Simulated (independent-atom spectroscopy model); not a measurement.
Calculated: angle-resolved photoelectron peak ratio of a uniform film on a substrate, with effective attenuation lengths from TPP-2M inelastic mean free paths (nominal band gaps) corrected for elastic scattering by the single-scattering albedo, Dirac-Hartree-Slater cross sections, magic-angle geometry in the dipole approximation. Angles are from the surface normal. Film MgO (3.35 g/cm³) on SiO₂ (2.2 g/cm³), photon energy 9251.7 eV, peaks Mg 1s (film) and Si 1s (substrate).

Attenuation lengths: 13.1 nm for the film peak in the film, 12.3 nm for the substrate peak in the film and 15.2 nm in the substrate.

Task: The model is R = R∞·[1 − exp(−d/(L_f cos θ))]/exp(−d/(L_s cos θ)), with L_f and L_s the lengths of the film and substrate peaks in the film, and R∞ = 1.052 the ratio of the two bulk signals. How thick is the film?

| emission angle (°) | film/substrate ratio |
| --- | --- |
| 0 | 0.0632 |
| 10 | 0.0642 |
| 20 | 0.0674 |
| 30 | 0.0733 |
| 40 | 0.0833 |
| 45 | 0.0906 |
| 50 | 0.100 |
| 55 | 0.113 |

Result: d = 0.76 nm. At normal emission 1 − exp(−d/L_f) = 0.0564 and exp(−d/L_s) = 0.940, which gives R ≈ 0.0632.
